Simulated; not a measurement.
What moves the field gradients of Na₂PH₃O₅?

Cell of run 1: a Materials Project structure (computed, not necessarily an observed phase), taken as it stands.

Space group P-1 (No. 2); a = 5.6849, b = 5.7677, c = 8.0524 Å, α = 104.27°, β = 108.56°, γ = 101.69°.

| site | Wyckoff | site symmetry | x | y | z |
| --- | --- | --- | --- | --- | --- |
| Na1 | 2i | 1 | 0.4836 | 0.3341 | 0.7856 |
| Na3 | 2i | 1 | 0.2637 | 0.7226 | 0.5635 |
| H5 | 2i | 1 | 0.2502 | 0.1394 | 0.0602 |
| H7 | 2i | 1 | 0.1981 | 0.7139 | 0.8826 |
| H9 | 2i | 1 | 0.0579 | 0.4259 | 0.8447 |
| P | 2i | 1 | 0.1286 | 0.0868 | 0.2934 |
| O13 | 2i | 1 | 0.1928 | 0.2873 | 0.4792 |
| O15 | 2i | 1 | 0.8351 | 0.0120 | 0.1663 |
| O17 | 2i | 1 | 0.2200 | 0.8577 | 0.3101 |
| O19 | 2i | 1 | 0.2979 | 0.2307 | 0.1968 |
| O21 | 2i | 1 | 0.2301 | 0.5578 | 0.9027 |

One atom of each set is listed.

All runs are DFT with the program (plane waves and PAW, scalar-relativistic unless spin–orbit coupling is named, Γ-centred meshes, Fermi–Dirac smearing where given) in this cell.

Run 1: PBE, atoms as given; 420 eV, 5×4×3 k-points, smearing 0.02 eV.
Run 2: r2SCAN, atoms as given; 500 eV, 5×4×3 k-points, smearing 0.02 eV.
Run 3: PBE, gradients read without the response of the cores, atoms as given; 420 eV, 5×4×3 k-points, smearing 0.02 eV.

Problem. What does each run give, and what moves the gradients most?

Solution. 

```csv
run,O13 V_zz (η),O15 V_zz (η),O17 V_zz (η),O19 V_zz (η),O21 V_zz (η)
1,8.25 (0.06),8.15 (0.18),8.48 (0.11),11.43 (0.88),-13.03 (0.85)
2,8.36 (0.06),8.38 (0.20),8.67 (0.10),11.65 (0.88),-13.40 (0.84)
3,8.52 (0.06),8.40 (0.18),8.75 (0.11),11.74 (0.88),-13.39 (0.85)
```

V_zz in 10²¹ V/m²; 5 of the 11 sets of like atoms are followed. Against run 1, the gradient tensors on these sites move by at most 0.36 in run 2 (O21), 0.35 in run 3 (O21). Taken one at a time, the functional (r2SCAN with its higher cutoff) moves the tensors on these sites by up to 0.36 (largest principal value of the change, on O21), the response of the cores by 0.35 (O21).

In run 2 the atoms aren't at the calculated equilibrium (largest force 0.63 eV/Å).

Time and hardware: 3 timed runs behind this (inputs of 22 atoms) needed 37 to 76 s of wall time each, on one thread of Arm Neoverse V2. Launch command: `dft run input.yaml --threads 1 --pin off --max-ram 2560MiB --backend cpu --events-out ev --progress --plain --runs-dir out`. The hosts were shared with other jobs. The program was a development build.
